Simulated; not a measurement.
# Be3Ir: what symmetry allows forces and stress to be

```
CELL_PARAMETERS angstrom
-1.59859 1.59859 3.28915
1.65428 -1.65428 3.33927
1.62238 1.67807 -3.31421
ATOMIC_POSITIONS crystal
Be 0.76412 0.24273 0.51252
Be 0.25161 0.73021 0.48748
Be 0.48603 0.51400 0.00000
Ir 0.99824 0.01306 0.00000
```

Method: DFT PBEsol, scalar-relativistic, plane waves, PAW.

Plane waves to 420 eV, a k mesh through Γ of 16×16×16 on the computed 4-atom cell and Gaussian smearing (0.10 eV); no spin polarisation.

This distorted cell has space group Cm, with 2 operations.

Problem. Without a calculation: in which directions can each atom feel a force?

Solution. A force must be left unchanged by every operation that keeps its atom in place, so it lies in the space that those operations leave fixed. Atoms that the group maps onto each other feel forces of one size.
```csv
atom,site symmetry,operations at the site,equivalent to atom,allowed force (Cartesian)
Be1,1,1,1,any direction
Be2,1,1,1,any direction
Be3,m,2,3,"in the plane normal to (0.71, 0.71, 0.00)"
Ir4,m,2,4,"in the plane normal to (0.71, 0.71, 0.00)"
```

That leaves 7 independent force components of 12, tied by 2 conditions that the forces sum to zero, so 5 remain. A relaxation in this cell that keeps the symmetry moves the atoms in these directions alone.

Problem. And the stress tensor?

Solution. It must be invariant under the point group, which leaves 4 independent components: xx = yy. Further linear relations between components hold in this frame.

Problem. Do the computed values obey this?

Solution. Yes. Forces (eV/Å):
```
Be1  0.180 -0.531  0.449
Be2  0.531 -0.180  0.449
Be3 -0.297  0.297 -0.063
Ir4 -0.413  0.413 -0.835
```

Stress (GPa, compression positive, xx yy zz yz xz xy): 11.29 11.29 26.61 1.22 -1.22 -2.55. The program imposes the same operations on density, forces and stress, so this confirms the analysis and is no independent test of the calculation.

Spin–orbit coupling is left out, which can shift energies with elements as heavy as these.

Cost: the PBEsol single point behind this (4 atoms in its input) needed 32 s of wall time on one thread (processor not recorded). The command was `dft run input.yaml --threads 1 --pin off --max-ram 1331MiB --backend cpu --events-out ev --progress --plain --runs-dir out`. The program was a development build.
